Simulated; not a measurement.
A starting guess for V:

```xyz
1
Lattice="-1.5100 1.5100 1.5100 1.5100 -1.5100 1.5100 1.5100 1.5100 -1.5100" Properties=species:S:1:pos:R:3 pbc="T T T"
V      0.0000     0.0000     0.0000
```
Starting moments (μB, in the order of the atoms V): 2.0.

Task: What pressure does r²SCAN+D4 (plane waves, PAW) find here?

Result: -7.7 GPa.

Task: Cell and atoms are relaxed under the start's symmetry. What changes?

Result: The volume shrinks by 4.2 % and the energy changes by -14 meV/atom; space group Im-3m. Structure at the end of this relaxation, on a 15×15×15 k-mesh:
```xyz
1
Lattice="-1.4884 1.4884 1.4884 1.4884 -1.4884 1.4884 1.4884 1.4884 -1.4884" Properties=species:S:1:pos:R:3 pbc="T T T"
V      0.0000     0.0000     0.0000
```

Symmetry was held in the r²SCAN+D4 relaxation. The workflow began spin-polarised and lost its moments. The pairwise dispersion correction was not fitted to metals.

Potentials: the earlier of the program's two PAW sets. The files were generated under PBE; for other functionals the program regenerates the frozen cores, and for LDA and PBEsol the local potential too.
